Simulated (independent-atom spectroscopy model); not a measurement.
Calculated for a thin film: kinematic factor at the mean atomic weight, Rutherford cross section in the laboratory frame with L'Ecuyer screening, area = atoms × cross section. Energy loss, isotope splitting and nuclear resonances are left out, resolution is ideal, and atoms about as light as the ion give no peak. Conditions: 2 MeV ⁴He ions, scattering angle 150°.

Q: Which composition gives this spectrum?

```
energy (keV)  relative intensity
        1170                 2.3
        1703               100.0
        1763                59.4
```

In this model the signal per atom, relative to the largest, is 0.0764 for the peak at 1170, 0.673 for the peak at 1703, 1.00 for the peak at 1763.

A. Nb₅SiSn₂
B. Nb₁₀SiSn₂
C. Nb₆SiSn
D. Nb₁₀Si₂Sn

A: A. Assignments: 1170 Si, 1703 Nb, 1763 Sn. Intensity over signal per atom gives Si 2.3/0.0764 ≈ 30, Nb 100.0/0.673 ≈ 150, Sn 59.4/1.00 ≈ 59, in the ratio 1 : 5 : 2.
